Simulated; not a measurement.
Cs2O:
```yaml
crystal:
  lattice:
    - [2.05500, 1.18646, 6.92681]
    - [-2.05500, 1.18646, 6.92681]
    - [0.00000, -2.37291, 6.92681]
  atoms:
    - { symbol: Cs, position: [0.26076, 0.26076, 0.26076] }
    - { symbol: Cs, position: [0.73924, 0.73924, 0.73924] }
    - { symbol: O, position: [0.00000, 0.00000, 0.00000] }
```

Relaxed with PBEsol in a plane-wave PAW code. Indices refer to the conventional cell of R-3m, a = 4.1100 Å, b = 4.1100 Å, c = 20.7804 Å, α = 90.00°, β = 90.00°, γ = 120.00°.

Question: Simulate the powder diffraction pattern (Cu Kα, λ = 1.54184 Å; lines above 1 %) up to 2θ = 90°.

Answer: Simulated powder pattern, Cu Kα, λ = 1.54184 Å (kinematic, ideal powder, no thermal factors, no anomalous dispersion; the 30 strongest lines at most, above 1 %, up to 2θ = 90°):

| 2θ (°) | d (Å) | I/Imax (%) | hkl |
|---|---|---|---|
| 12.78 | 6.927 | 16 | (0003) |
| 25.72 | 3.463 | 30 | (0006) |
| 26.47 | 3.367 | 100 | (0 1 -1 2) |
| 30.44 | 2.936 | 87 | (1 0 -1 4) |
| 33.14 | 2.703 | 4.6 | (0 1 -1 5) |
| 39.01 | 2.309 | 3.6 | (0009) |
| 39.53 | 2.280 | 11 | (1 0 -1 7) |
| 43.11 | 2.098 | 26 | (0 1 -1 8) |
| 44.07 | 2.055 | 33 | (1 1 -2 0) |
| 46.07 | 1.970 | 3.5 | (1 1 -2 3) |
| 50.88 | 1.795 | 9.9 | (1 0 -1 10) |
| 51.72 | 1.767 | 27 | (1 1 -2 6) |
| 52.14 | 1.754 | 15 | (2 0 -2 2) |
| 54.50 | 1.684 | 16 | (0 2 -2 4) |
| 55.03 | 1.669 | 8.0 | (0 1 -1 11) |
| 60.29 | 1.535 | 6.1 | (1 1 -2 9) |
| 63.35 | 1.468 | 8.0 | (2 0 -2 8) |
| 63.83 | 1.458 | 5.0 | (1 0 -1 13) |
| 69.55 | 1.352 | 4.0 | (0 2 -2 10) |
| 70.60 | 1.334 | 13 | (1 2 -3 2) |
| 71.21 | 1.324 | 7.5 | (1 1 -2 12) |
| 72.59 | 1.302 | 13 | (2 1 -3 4) |
| 73.04 | 1.295 | 3.4 | (2 0 -2 11) |
| 80.38 | 1.195 | 8.2 | (1 2 -3 8) |
| 81.05 | 1.186 | 5.4 | (3 0 -3 0) |
| 83.65 | 1.156 | 3.5 | (0 1 -1 17) |
| 84.31 | 1.149 | 7.2 | (1 1 -2 15) |
| 86.10 | 1.129 | 4.7 | (2 1 -3 10) |
| 86.76 | 1.122 | 6.6 | (3 0 -3 6)+(0 3 -3 6) |
| 89.42 | 1.096 | 4.2 | (1 2 -3 11) |

Its axis ratio c/a = 5.06 departs by over 6 % from that of the usual cell of this phase: another minimum, or an error of the functional. The PBEsol relaxation kept the symmetry of its start; its stability against distortions is not shown here. Scalar-relativistic: spin–orbit coupling is off unless named, which matters more the heavier the elements.

Potentials: the later of the program's two PAW sets.
